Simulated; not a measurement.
Stress against strain in SrTiO3

```
CELL_PARAMETERS angstrom
3.90500 0.00000 0.00000
0.00000 3.90500 0.00000
0.00000 0.00000 3.90500
ATOMIC_POSITIONS crystal
Sr 0.00000 0.00000 0.00000
Ti 0.50000 0.50000 0.50000
O 0.00000 0.50000 0.50000
O 0.50000 0.00000 0.50000
O 0.50000 0.50000 0.00000
```

Atoms are numbered in the order listed.

The cell is COD entry 7212245, as deposited and not checked against the literature; nothing was relaxed.

Theory: DFT, PBEsol, all-electron LAPW, scalar-relativistic.

Sampling and basis: a Γ-centred 7×7×7 k mesh, Fermi–Dirac smearing of 0.05 eV, basis error target 1 meV/atom, no spin polarisation.

The strain is applied along the Cartesian axes of the cell as listed (γ is the engineering shear, twice εxy = εyz = εzx). Fractional coordinates are held (clamped ions).

σ is the change of stress from the unstrained cell, whose pressure is -1.96 GPa (positive in compression); in σ tension is positive, so slopes are stress–strain coefficients at that pressure.

Only quantities that a quadratic follows smoothly over the whole series are listed; rougher ones are left out.

```tsv
γ	σxy (GPa)
-0.0300	-3.43
-0.0200	-2.27
-0.0100	-1.13
0.0000	0.00
0.0100	1.12
0.0300	3.32
```

Fit the series and read off the stiffness at zero strain.

Least-squares fits y = p0 + p1 x + p2 x² to the rows give σxy (GPa): p1 = 112, p2 = -62. So C44 (clamped ions) = 112 GPa.

One run, at γ = 0.0200, is withheld. Predict its row.

The fits give 2.23; the run gave 2.22.

Time and hardware: 7 timed runs behind this (inputs of 5 atoms) took 17 to 27 s of wall time each (median 26 s), on 2 threads of Intel Xeon 6975P-C (Granite Rapids) or Intel Xeon Platinum 8488C (Sapphire Rapids). Launch command: `dft run input.yaml --threads 2 --pin off --max-ram 8192MiB --backend cpu --events-out ev --progress --plain --runs-dir out`. The hosts were shared, and the program was a development build.
